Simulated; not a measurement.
Given:

CsAu:
```xyz
2
Lattice="4.2741 0.0000 0.0000 0.0000 4.2741 0.0000 0.0000 0.0000 4.2741" Properties=species:S:1:pos:R:3 pbc="T T T"
Cs     0.0000     0.0000     0.0000
Au     2.1371     2.1371     2.1371
```

This is the r²SCAN-relaxed structure.

All from the unnamed program at the r²SCAN level (PAW), unless another level is named. Give the hole effective mass with spin–orbit coupling.

0.21 mₑ (isotropic).

Give the band gap.

1.32 eV (indirect).

Next, the electron effective mass with spin–orbit coupling?

0.15, 0.42, 0.42 mₑ (principal values).

Predict the conduction-band minimum.

at X (3 equivalent valleys).

Space group Pm-3m (CsCl type). The workflow started from a Materials Project entry (that database holds measured and hypothetical structures alike); the Crystallography Open Database files this formula in space group No. 221, but the cells were not matched. Its standing as an ambient phase is unchecked. Symmetry was held in the r²SCAN relaxation; its stability against distortions is not shown here. Spin–orbit coupling is left out wherever it is not named.

Potentials: the later of the program's two PAW sets.
